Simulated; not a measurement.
Given:

AlIr:
```xyz
2
Lattice="0.0000 2.4995 2.4995 2.4995 0.0000 2.4995 2.4995 2.4995 0.0000" Properties=species:S:1:pos:R:3 pbc="T T T"
Ir     0.0000     0.0000     0.0000
Al     2.4995     2.4995     2.4995
```

This is the PBEsol-relaxed structure.

Question: All from plane-wave PAW PBEsol, unless another level is named. Give the formation energy from the elements (no fitted shifts).

Answer: 40 meV/atom.

Question: Give the density of states at the Fermi level.

Answer: 0.04 states/eV per atom (mean over ±0.08 eV).

Space group Fm-3m (rock salt). The start of the workflow was typed in or built on a structure type; neither database checked (COD, Materials Project) lists it. Its standing as an ambient phase is unchecked. The cell was relaxed with PBEsol under the symmetry of its start. At this level the phase is mechanically unstable. No spin polarisation was allowed. The references are the lowest solids computed at this level, not always the standard phases. Scalar-relativistic: spin–orbit coupling is off unless named, which matters more the heavier the elements.

Potentials: the earlier of the program's two PAW sets. The files were generated under PBE; for other functionals the program regenerates the frozen cores, and for LDA and PBEsol the local potential too.
